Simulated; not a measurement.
A generator proposed this cell of Zn3Se.

```
Zn Se
1.0
    -2.54944    2.54944    2.54944
     2.54944   -2.54944    2.54944
     2.54944    2.54944   -2.54944
Zn Se
3 1
Direct
  0.50000 0.50000 0.00000
  0.50000 0.00000 0.50000
  0.00000 0.50000 0.50000
  0.00000 0.00000 0.00000
```

All numbers below come from DFT PBE, scalar-relativistic, plane waves, PAW. Settings: cutoff 420 eV, Γ-centred mesh 6×6×6 on the computed 4-atom cell, Gaussian smearing of 0.10 eV; no spin polarisation.

Energies over the elements count from the elements' standard structures at the same level, with no fitted energy shifts.

Question: What does a single point on this coarse mesh give?

Answer: The pressure is 12.2 GPa (it wants to expand), the largest force is 0.00 eV/Å (symmetry fixes the atoms), and the energy is +0.24 eV/atom against the elements. The shortest distance is 2.55 Å.

Question: How much does it gain on relaxing, and where does it end?

Answer: Relaxing gains about 0.12 eV/atom (the start's value is from the coarse mesh, so the gain is rough) in 8 ionic steps and ends at +0.13 eV/atom on the finer mesh. The symmetry stays Im-3m (No. 229). The volume per atom grows by 20.0 %, from 16.6 to 19.9 Å³. The shortest distance goes from 2.55 Å (Zn–Se and Zn–Zn) to 2.71 Å (Zn–Se and Zn–Zn). Conventional cell: a = 5.418 Å. Around Zn lie 2 Se at 2.71 Å and 4 Zn at 2.71 Å; around Se lie 6 Zn at 2.71 Å.

The last run used a 12×12×12 mesh for its 4-atom cell and Gaussian smearing of 0.10 eV. The reference form of Se is held partly by dispersion forces, which this level lacks. The relaxation can't lower the symmetry of the start. Symmetry constrained the relaxation, so the result can be a saddle point.

Wall time of the runs with 4 atoms in the input, where recorded: PBE single point, 1.6 s; PBE cell relaxation (2 runs), 8 to 18 s each. They ran on one thread of Intel Xeon 6975P-C (Granite Rapids). Launch command: `dft run input.yaml --threads 1 --pin off --max-ram 2048MiB --backend cpu --events-out ev --progress --plain --runs-dir out`. This isn't a like-for-like benchmark. The hosts were shared, so the times are rough. The program was a development build.
